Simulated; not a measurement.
Values for one crystal, relaxed and computed with r²SCAN in a plane-wave PAW code; other levels are named.

| Item | Value |
|---|---|
| Volume per atom | 12.76 Å³ |
| Electronic character | metallic (no gap) |
| Formation energy from the elements (no fitted shifts) | 0.025 eV/atom |
| Bulk modulus (Birch–Murnaghan fit) | 165 GPa |
| Density of states at the Fermi level | 0.77 states/eV per atom (mean over ±0.08 eV) |
| Pressure derivative B′ | 5.6 |

Task: Which compound is it?
A) Co3Ge2, P-6m2 (Co on 2i, Co on 1b, Ge on 1a, Ge on 1d)
B) YGe, P-6m2 (Y on 1a, Ge on 1f)
C) GdZnSi, P-6m2 (Gd on 1e, Zn on 1d, Si on 1b)
D) BaAlSi, P-6m2 (Ba on 1a, Al on 1f, Si on 1d)

Result: A, Co3Ge2, P-6m2 (Co on 2i, Co on 1b, Ge on 1a, Ge on 1d)

The workflow started from a Materials Project entry (that database holds measured and hypothetical structures alike); the Crystallography Open Database copy checked does not list it. Its standing as an ambient phase is unchecked. The cell was relaxed with r²SCAN under the symmetry of its start; whether a distortion lowers the energy is not shown. Magnetic state: ferromagnetic, the only order run, not a proven ground state. Other orbital occupations within this spin state were not tried. The references are the lowest solids computed at this level, not always the standard phases. Spin–orbit coupling is left out wherever it is not named.

Potentials: the later of the program's two PAW sets.
